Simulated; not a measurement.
ZnS in space group P6_3mc (No. 186; Pearson symbol hP40) at seven volumes, the unnamed program at the PBEsol level (PAW), shape and atoms relaxed at each. One row is withheld.

```csv
V (Å³/atom),P (GPa),gap on the k-mesh (eV)
17.480,9.20,2.51
18.056,5.62,2.36
18.633,2.59,2.23
19.209,0.01,2.09
19.785,-2.17,1.97
20.361,?,?
20.938,-5.60,1.73
```

### Question
Fit the shown pressures and predict the withheld one.

### Answer
P = (3/2)B₀(x^(7/2) − x^(5/2))[1 + (3/4)(B′ − 4)(x − 1)] with x = (V₀/V)^(2/3). Least squares on the six rows gives V₀ = 19.212 Å³/atom, B₀ = 78.8 GPa, B′ = 4.46. At V = 20.361, x = 0.9620 and P = -4.02 GPa. The run itself gave -4.03 GPa.

### Question
Do the same for the gap.

### Answer
A parabola in y = ln(V/V₀) gives E_g = 2.09 + (-4.3)y + (1)y² eV; at y = 0.0581 that is 1.85 eV. The run gave 1.85 eV.

The workflow started from a Materials Project entry (that database holds measured and hypothetical structures alike). Its sites differ from those of the usual phase in this space group: another stacking or structure type. The cell was relaxed with PBEsol under the symmetry of its start; whether a distortion lowers the energy is not shown.

Potentials: the later of the program's two PAW sets.
